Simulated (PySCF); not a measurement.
A molecule has these computed properties:

highest occupied level (r2SCAN/def2-TZVPD, PySCF; gas phase, geometry PBE0-D3(BJ)/def2-TZVP): -13.95 eV
highest occupied level (PBE/def2-TZVPD, PySCF; gas phase, geometry PBE0-D3(BJ)/def2-TZVP): -13.70 eV
orbital gap (PBE/def2-TZVPD, PySCF; gas phase, geometry PBE0-D3(BJ)/def2-TZVP): 5.59 eV
mean static polarisability (r2SCAN/def2-TZVPD, PySCF; gas phase, geometry PBE0-D3(BJ)/def2-TZVP): 33.3 bohr³
orbital gap (r2SCAN/def2-TZVPD, PySCF; gas phase, geometry PBE0-D3(BJ)/def2-TZVP): 6.24 eV
mean static polarisability (PBE/def2-TZVPD, PySCF; gas phase, geometry PBE0-D3(BJ)/def2-TZVP): 34.1 bohr³

### Question
Which substance is it?
A) CH4Al+ (SMILES [CH3][AlH+])
B) C2H4F2 (SMILES CC(F)F)
C) C2H4F+ (SMILES C[CH+]F)
D) H4AlN (SMILES [NH2][AlH2])

### Answer
A, CH4Al+ (SMILES [CH3][AlH+]). The others differ: C2H4F+ (SMILES C[CH+]F) has mean static polarisability 23.6 bohr³ (PBE/def2-TZVPD, PySCF) and highest occupied level -16.48 eV (PBE/def2-TZVPD, PySCF); H4AlN (SMILES [NH2][AlH2]) has highest occupied level -6.27 eV (PBE/def2-TZVPD, PySCF; gas phase, geometry B3LYP-D3(BJ)/def2-TZVP) and orbital gap 4.81 eV (PBE/def2-TZVPD, PySCF; gas phase, geometry B3LYP-D3(BJ)/def2-TZVP); C2H4F2 (SMILES CC(F)F) has highest occupied level -7.91 eV (PBE/def2-TZVPD, PySCF; gas phase, geometry PBE0-D3(BJ)/def2-SVP) and orbital gap 7.70 eV (PBE/def2-TZVPD, PySCF; gas phase, geometry PBE0-D3(BJ)/def2-SVP).
